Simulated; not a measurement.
FeP2 in space group Pnnm (No. 58; Fe on 2a, P on 4g) at seven volumes, plane-wave PAW r²SCAN, shape and atoms relaxed at each. One row is withheld.

| V (Å³/atom) | P (GPa) | gap on the k-mesh (eV) |
|---|---|---|
| 11.442 | 21.55 | 0.79 |
| 11.820 | 13.15 | 0.75 |
| 12.197 | 6.03 | 0.72 |
| 12.574 | 0.00 | 0.69 |
| 12.951 | -5.12 | 0.66 |
| 13.329 | ? | ? |
| 13.706 | -13.11 | 0.60 |

Problem. Fit the shown pressures and predict the withheld one.

Solution. Third-order Birch–Murnaghan: P = (3/2)B₀(x^(7/2) − x^(5/2))[1 + (3/4)(B′ − 4)(x − 1)] with x = (V₀/V)^(2/3). Least squares on the six rows gives V₀ = 12.574 Å³/atom, B₀ = 184.7 GPa, B′ = 4.50. At V = 13.329, x = 0.9619 and P = -9.45 GPa. The run itself gave -9.45 GPa.

Problem. Do the same for the gap.

Solution. A parabola in y = ln(V/V₀) gives E_g = 0.69 + (-1.0)y + (0)y² eV; at y = 0.0583 that is 0.63 eV. The run gave 0.63 eV.

The workflow started from a Materials Project entry (that database holds measured and hypothetical structures alike); the Crystallography Open Database copy checked does not list it. Whether it is the stable phase at ambient conditions was not checked. The cell was relaxed with r²SCAN under the symmetry of its start; its stability against distortions is not shown here. No spin polarisation was allowed.

Potentials: the later of the program's two PAW sets.
